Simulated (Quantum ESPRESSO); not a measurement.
```
CaHI
1.0
    4.06357     0.00000     0.00000
    0.00000     4.06357     0.00000
    0.00000     0.00000     9.15627
Ca H I
2 2 2
Direct
  0.00000   0.50000   0.12980
  0.50000   0.00000   0.87020
  0.50000   0.50000   0.00000
  0.00000   0.00000   0.00000
  0.00000   0.50000   0.69790
  0.50000   0.00000   0.30210
```
The cell was made here from a computed Materials Project entry: strained by -2 % along the unique axis and by +1 % across it, atoms relaxed (PBE without dispersion, pw.x of a modified build of Quantum ESPRESSO, symmetry kept). The parent is CaHI in P4/nmm; whether this form has been observed was not checked. Stability against distortions was not tested. The layers lie 3.6 Å apart; this gap hangs on dispersion, and neither it nor the stacking was checked against the measured crystal.

A lattice sum over point charges, one formal value an element (Ca +2, H -1, I -1), with no Sternheimer factor, costs far less than a self-consistent run. Taken along the main axis of each site's self-consistent tensor, it gives:

| site | V along that axis, point charges (a.u.) |
|---|---|
| Ca (atoms 1, 2) | 0.001 |
| I (atoms 5, 6) | -0.005 |

Q: How do the values of PBE PAW (JTH datasets; density from pw.x of Quantum ESPRESSO, gradients reconstructed from it by a script) compare?

A: 
```tsv
site	Vzz, PAW (a.u.)	PAW over point charges
Ca	0.156	–
I	-0.216	41
```
  Cores are frozen. Ca, I had no test against all-electron runs. Spin–orbit coupling is left out, a limit on I.
